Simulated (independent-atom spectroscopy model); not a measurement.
Data sheet for NaIn₁₀CuS₁₆ from an independent-atom model

Density 4.383 g/cm³ (from a DFT-relaxed cell); formula mass 1750 g/mol; mass fractions Na 1.3 %, In 65.7 %, Cu 3.6 %, S 29.4 %.

**Photon attenuation.** Calculated by the mixture rule from the Elam, Ravel and Sieber tables (narrow beam).

```
hν (keV)  μ/ρ (cm²/g)  half-value layer (mm)  photo (%)  coherent (%)  incoherent (%)
    2.41        782.8                0.00202       99.3           0.7             0.0
    6.68        301.5                0.00525       99.0           1.0             0.0
      15        36.51                 0.0433       96.2           3.6             0.3
   17.48        24.02                 0.0658       95.1           4.5             0.4
      30        26.97                 0.0586       97.7           1.9             0.4
     100        1.135                   1.39       83.0           6.2            10.8
   140.5       0.5068                   3.12       69.5           7.6            22.8
     348       0.1229                   12.9       21.8           5.7            72.5
     356       0.1203                   13.1       20.9           5.6            73.5
     511      0.09011                   17.5       10.9           3.7            85.4
```

**Photoelectron survey.** Peak areas are calculated for a homogeneous solid (computed cross sections, dipole angular factors, TPP-2M paths, tabulated binding energies of the elements, no chemical shifts). The TPP-2M gap parameter is set to 0, which shortens the paths if the solid is an insulator. At this photon energy non-dipole terms are ignored and TPP-2M is extrapolated. Listed are full shells bound by more than 14 eV, with kinetic energy above 150 eV and area above 1 % of the strongest (a doublet is listed only if both partners pass the cuts on binding and kinetic energy, and then whole if its stronger partner passes 1 %); Auger lines and the 2s levels of N, O and F are left out, and shallow levels are bands in real solids.

Conditions: photon energy 9251.7 eV, 45° between source and analyser.

| binding energy (eV) | assignment | relative intensity |
| --- | --- | --- |
| 73.5 | In 4p | 6.7 |
| 122.9 | In 4s | 3.8 |
| 230.9 | S 2s | 4.1 |
| 443.9 | In 3d5/2 | 5.5 |
| 451.4 | In 3d3/2 | 4.0 |
| 665.3 | In 3p3/2 | 23.1 |
| 703.2 | In 3p1/2 | 13.4 |
| 827.2 | In 3s | 17.5 |
| 932.7 | Cu 2p3/2 | 1.2 |
| 952.3 | Cu 2p1/2 | 0.66 |
| 1096.7 | Cu 2s | 2.0 |
| 2472.0 | S 1s | 48.2 |
| 3730.0 | In 2p3/2 | 100.0 |
| 3938.0 | In 2p1/2 | 57.0 |
| 4238.0 | In 2s | 57.2 |
| 8979.0 | Cu 1s | 2.0 |
